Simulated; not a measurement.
CuPd in space group Cmmm (No. 65; Cu on 2a, Pd on 2c) at seven volumes, DFT-LDA with PAW potentials, shape and atoms relaxed at each. One row is withheld.

```csv
V (Å³/atom),P (GPa)
11.668,23.92
12.053,14.47
12.438,6.58
12.822,0.00
13.207,-5.48
13.592,?
13.976,-13.78
```

**Question.** Fit the shown pressures and predict the withheld one.

**Answer.** Third-order Birch–Murnaghan: P = (3/2)B₀(x^(7/2) − x^(5/2))[1 + (3/4)(B′ − 4)(x − 1)] with x = (V₀/V)^(2/3). Least squares on the six rows gives V₀ = 12.823 Å³/atom, B₀ = 199.3 GPa, B′ = 5.09. At V = 13.592, x = 0.9619 and P = -10.01 GPa. The run itself gave -10.02 GPa.

The first step of the workflow began from a Materials Project structure, measured or hypothetical; the Crystallography Open Database copy checked does not list it. COD files the formula under space group No. 221. With Cu and Pd taken as one species the relaxed cell has the higher symmetry Fmmm, a distortion of I4/mmm, so it may be an ordered model of a mixed-site phase. Whether it is the stable phase at ambient conditions was not checked. The LDA relaxation kept the symmetry of its start. At this level the phase is dynamically unstable (imaginary phonons). The run is not spin-polarised.

Potentials: the later of the program's two PAW sets.
